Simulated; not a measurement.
Cells of BaS3 relaxed with r2SCAN (plane waves to 500 eV, PAW, scalar-relativistic), each with a space-group label. One label is wrong.

**A**, labelled C2/m (No. 12)
```
CELL_PARAMETERS angstrom
      8.90034    -2.37945     0.00000
      8.90034     2.37945     0.00000
     -1.62341     0.00000     6.18467
ATOMIC_POSITIONS crystal
  Ba 0.80856 0.80856 0.28754
  Ba 0.19144 0.19144 0.71246
  S  0.44076 0.44076 0.97772
  S  0.55924 0.55924 0.02228
  S  0.19253 0.19253 0.21334
  S  0.80747 0.80747 0.78666
  S  0.56638 0.56638 0.71873
  S  0.43362 0.43362 0.28127
```

**B**, labelled Pm-3m (No. 221)
```yaml
crystal:
  lattice:
    - [6.16360, 0.00000, 0.00000]
    - [0.00000, 6.16360, 0.00000]
    - [0.00000, 0.00000, 7.16561]
  atoms:
    - { symbol: Ba, position: [0.00000, 0.00000, 0.00000] }
    - { symbol: Ba, position: [0.50000, 0.50000, 0.50000] }
    - { symbol: S, position: [0.00000, 0.00000, 0.50000] }
    - { symbol: S, position: [0.50000, 0.50000, 0.00000] }
    - { symbol: S, position: [0.75000, 0.75000, 0.75000] }
    - { symbol: S, position: [0.25000, 0.25000, 0.75000] }
    - { symbol: S, position: [0.75000, 0.25000, 0.25000] }
    - { symbol: S, position: [0.25000, 0.75000, 0.25000] }
```

**C**, labelled P6₃/mmc (No. 194)
```
CELL_PARAMETERS angstrom
      6.28228     0.00000     0.00000
     -3.14114     5.44061     0.00000
      0.00000     0.00000     6.17299
ATOMIC_POSITIONS crystal
  S  0.79288 0.58576 0.25000
  S  0.20712 0.79288 0.75000
  S  0.41424 0.20712 0.25000
  S  0.20712 0.41424 0.75000
  S  0.79288 0.20712 0.25000
  S  0.58576 0.79288 0.75000
  Ba 0.33333 0.66667 0.25000
  Ba 0.66667 0.33333 0.75000
```

**D**, labelled P-42₁m (No. 113)
```xyz
8
Lattice="6.9239 0.0000 0.0000 0.0000 6.9239 0.0000 0.0000 0.0000 4.2041" Properties=species:S:1:pos:R:3 pbc="T T T"
Ba     3.4619     3.4619     0.0000
Ba     0.0000     0.0000     0.0000
S      4.7005     5.6853     1.9937
S      5.6853     2.2234     2.2104
S      2.2234     1.2385     1.9937
S      1.2385     4.7005     2.2104
S      3.4619     0.0000     0.8755
S      0.0000     3.4619     3.3285
```

Which label is wrong, and what should it be (tolerance 0.01 Å)?

B: its symmetry is P4₂/nnm, origin choice 1 (No. 134), tP8; a = b = 6.164 Å, c = 7.166 Å, α = β = γ = 90.00°.

Each run could gain symmetry but not lose that of its start, so entries can be saddle points. From databases, or of a type measured for this composition: P-42₁m, tP8, non-magnetic; the others are generated cells (placed on structure types, drawn at random, substituted or restacked) that were not matched to a known phase here.

All four cells were run without spin, so magnetic states were not tried for them.
